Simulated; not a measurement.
A starting guess for As:

```yaml
crystal:
  lattice:
    - [1.87975, 1.08527, 3.48577]
    - [-1.87975, 1.08527, 3.48577]
    - [0.00000, -2.17055, 3.48577]
  atoms:
    - { symbol: As, position: [0.22754, 0.22754, 0.22754] }
    - { symbol: As, position: [0.77246, 0.77246, 0.77246] }
```

What pressure and largest force component does plane-wave PAW PBE find here?

3.6 GPa and 0.21 eV/Å.

Cell and atoms are relaxed under the start's symmetry. What changes?

The volume grows by 5.9 % and the energy changes by -12 meV/atom; space group R-3m. Structure at the end of this first relaxation, on a coarse k-mesh:
```yaml
crystal:
  lattice:
    - [1.90627, 1.10059, 3.58809]
    - [-1.90627, 1.10059, 3.58809]
    - [0.00000, -2.20117, 3.58809]
  atoms:
    - { symbol: As, position: [0.22648, 0.22648, 0.22648] }
    - { symbol: As, position: [0.77352, 0.77352, 0.77352] }
```

The cell was relaxed with PBE under the symmetry of its start.

Potentials: the earlier of the program's two PAW sets.
